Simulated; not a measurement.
Input and command of a plane-wave DFT calculation:

```yaml
crystal:
  lattice:
    - [5.3836753444, 0.0, 0.0]
    - [-2.6918376722, 4.662399614, 0.0]
    - [0.0, 0.0, 3.2782161882]
  atoms:
    - { symbol: Li, position: [0.0, 0.0, 0.0] }
    - { symbol: Zr, position: [0.3333333333, 0.6666666667, 0.0] }
    - { symbol: Zr, position: [0.6666666667, 0.3333333333, 0.0] }
    - { symbol: "N", position: [0.5, 0.0, 0.5] }
    - { symbol: "N", position: [0.5, 0.5, 0.5] }
    - { symbol: "N", position: [0.0, 0.5, 0.5] }
basis:
  ecutwfc: 420
kpoints:
  mp_grid: { grid: [6, 6, 6] }
hamiltonian:
  xc: pbe
scf:
  occupations: { method: gaussian, width: 0.1 }
  lower_state_search: "off"
output:
  forces: true
  stress: true
  eigenvalues: true
```

```bash
dft run input.yaml --threads 1 --pin off --max-ram 2560MiB --backend cpu --events-out ev --progress --plain --runs-dir out
```

Processor: Arm Neoverse V2, 1 thread, on a host shared with other jobs.

Question: How long does it run, and how much memory does it take?

Answer: About 3.6 s on 1 thread of Arm Neoverse V2, with other jobs on the host, peak memory 0.36 GiB. It solves 27 bands at 28 k points (the mesh reduced by symmetry) with about 1625 plane waves, in 6 SCF iterations.
